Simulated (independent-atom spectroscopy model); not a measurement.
X-ray reflectivity of GaN / CeO₂ / MgO

Model calculation of the specular X-ray reflectivity by Parratt recursion with Névot-Croce roughness and Henke factors; no beam divergence or background; θ is the grazing angle of incidence, not 2θ. Photon energy 10000 eV; layers from the top.

```tsv
layer	density (g/cm³)	thickness (nm)	roughness of its top (nm)
GaN	5.35	12.4	0.14
CeO₂	6.16	22.2	0.3
MgO	3.58	substrate	0.19
```

(θ (°), log₁₀ R): (0.070, 0.00), (0.090, -0.01), (0.110, -0.01), (0.130, -0.01), (0.150, -0.01), (0.170, -0.01), (0.190, -0.02), (0.210, -0.03), (0.230, -0.04), (0.250, -0.10), (0.270, -0.41), (0.290, -1.65), (0.310, -1.33), (0.330, -1.81), (0.350, -1.40), (0.370, -1.32), (0.390, -1.60), (0.410, -1.95), (0.430, -1.83), (0.450, -1.83), (0.470, -2.16), (0.490, -2.85), (0.510, -2.58), (0.530, -2.35), (0.550, -2.50), (0.570, -2.89), (0.590, -2.73), (0.610, -2.43), (0.630, -2.41), (0.650, -2.63), (0.670, -3.01), (0.690, -2.97), (0.710, -2.79), (0.730, -2.86), (0.750, -3.24), (0.770, -3.81), (0.790, -3.35), (0.810, -3.09), (0.830, -3.16), (0.850, -3.48), (0.870, -3.55), (0.890, -3.23), (0.910, -3.09), (0.930, -3.19), (0.950, -3.53), (0.970, -3.83), (0.990, -3.60), (1.010, -3.47), (1.030, -3.61), (1.050, -4.10)

The reflectivity stays below one half from 0.27° on. Away from its ends the grid shows 9 minima deeper than 0.02 in log₁₀ R, and log₁₀ R is -4.1 at 1.05°.
